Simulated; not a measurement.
Relaxed HgS (zinc blende):

```yaml
crystal:
  lattice:
    - [0.00000, 2.96417, 2.96417]
    - [2.96417, 0.00000, 2.96417]
    - [2.96417, 2.96417, 0.00000]
  atoms:
    - { symbol: S, position: [0.75000, 0.75000, 0.75000] }
    - { symbol: Hg, position: [0.00000, 0.00000, 0.00000] }
```

Calculation: r2SCAN (plane waves to 500 eV, PAW, scalar-relativistic). k mesh 8×8×8 (Γ-centred), Fermi-Dirac smearing 0.05 eV. With partly filled bands, energies and forces of such displacements shift with the k mesh and the smearing. At this level the bands of HgS touch or barely overlap. HgS was relaxed with its symmetry unable to fall. Spin-orbit coupling is left out, though Hg is heavy.

One atom of the cell was then moved (with its periodic images), all else fixed, and the forces (eV/Å) came out as:

```
atom      Fx      Fy      Fz
----  ------  ------  ------
S1    -0.908  -0.908  -0.908
Hg2    0.908   0.908   0.908
```

With two atoms only their relative shift counts; take S1 as fixed.

Problem. Which atom was moved, and by which vector (Å)?

Solution. Hg2, by (-0.15, -0.15, -0.15), 0.26 Å in all.

(A displaced cell: forces are minus the slopes of the energy, force constants its curvatures, and phonons follow from these.)
